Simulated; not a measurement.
ZnInGaO4 in space group R3m (No. 160; Pearson symbol hR7), PBEsol (plane waves, PAW). The conduction-band minimum lies at Γ, with 1 equivalent valley. Second derivatives d²E/dk² of the lowest band at one valley (eV·Å²), along Cartesian directions:

| direction | d²E/dk² |
|---|---|
| [100] | 39.59 |
| [010] | 39.59 |
| [001] | 42.06 |
| [110] | 39.59 |
| [101] | 40.82 |
| [011] | 40.82 |

Problem. Find the principal effective masses, the density-of-states mass and the conductivity mass.

Solution. Off-diagonal terms follow from H_xy = H[110] − (H_xx + H_yy)/2, and m*/mₑ = 7.620 eV·Å² over each eigenvalue: 0.18, 0.19, 0.19. One valley's DOS mass (m₁m₂m₃)^(1/3) = 0.19, conductivity mass 3/(Σ 1/mᵢ) = 0.19 mₑ.

Problem. What effective density of states Nc follows at 300 K for parabolic valleys?

Solution. Nc = 2.509e19 × 1 × (0.19)^(3/2) ≈ 2.1e18 cm⁻³.

Problem. With the computed static dielectric constant 11.5 (mean of the diagonal), estimate a hydrogenic donor's binding energy and radius.

Solution. E = 13.606 eV × 0.19/11.5² ≈ 20 meV; a = 0.529 Å × ε/m* ≈ 32 Å. Semilocal masses tend to be too small when the gap is underestimated.

The PBEsol relaxation kept the symmetry of its start. Spin–orbit coupling is left out wherever it is not named.

Potentials: the earlier of the program's two PAW sets. The files were generated under PBE; for other functionals the program regenerates the frozen cores, and for LDA and PBEsol the local potential too.
